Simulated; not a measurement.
SrCl2, in the lowest of the structures calculated here: Fm-3m (No. 225), cF12, fluorite type; a = 6.9078 Å, b = 6.9078 Å, c = 6.9078 Å, α = 90.00°, β = 90.00°, γ = 90.00°; Sr 4a (0.000, 0.000, 0.000); Cl 8c (0.250, 0.250, 0.250). Computed with PBEsol (plane waves to 420 eV, PAW, scalar-relativistic). Element references, the lowest calculated here: Sr (Fm-3m), Cl (Cmce); gases are represented by their molecular solids.

Total energies (eV/atom, σ → 0; comparable only within this code, potentials and settings):

| phase | E (eV/atom) |
|---|---|
| SrCl2 (Fm-3m) | -1873.789 |
| Sr (Fm-3m) | -3492.214 |
| Cl (Cmce) | -1060.812 |

Question: What is the formation energy of this Fm-3m form of SrCl2 from the elements?

Answer: E_f = -1873.789 − [1 × (-3492.214) + 2 × (-1060.812)] / 3 = -2.51 eV/atom (-7.5 eV per formula unit).

Static energies, no anion corrections, no zero-point energy. Values are rounded to 0.01 eV/atom. The compounds carry no spin polarisation.
